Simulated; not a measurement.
The start is a generated cell, IrO2 placed in the rutile structure type. Cell shape, volume and atoms are optimised at zero target pressure with PBE (plane waves to 420 eV, PAW, scalar-relativistic). The first steps use a coarse 5×5×7 k-mesh.

Input geometry:
```
CELL_PARAMETERS angstrom
      4.88152     0.00000     0.00000
      0.00000     4.88152     0.00000
      0.00000     0.00000     3.14373
ATOMIC_POSITIONS crystal
  Ir 0.00000 0.00000 0.00000
  Ir 0.50000 0.50000 0.50000
  O  0.30496 0.30496 0.00000
  O  0.80496 0.19504 0.50000
  O  0.19504 0.80496 0.50000
  O  0.69504 0.69504 0.00000
```

**Question.** How large is the pressure on the unrelaxed cell, and of which sign?

**Answer.** -24 GPa (negative: the cell is under tension).

**Question.** By how much does the energy per atom fall from start to end?

**Answer.** 0.17 eV/atom.

**Question.** How do the shortest distances between atoms change?

**Answer.** The closest pairs of elements (up to four, under 3.6 Å), start → end: Ir–O 2.07 → 1.98 Å; O–O 2.69 → 2.45 Å; Ir–Ir 3.14 → 3.18 Å.

The space group stays P4₂/mnm (No. 136) (the run could not lower it); the end is rutile type, with 6 atoms in the primitive cell. Final values are on a 10×10×15 k-mesh of the relaxed cell. No spin polarisation in the result. No Hubbard U is applied.

The run could not lose the symmetry of its start.
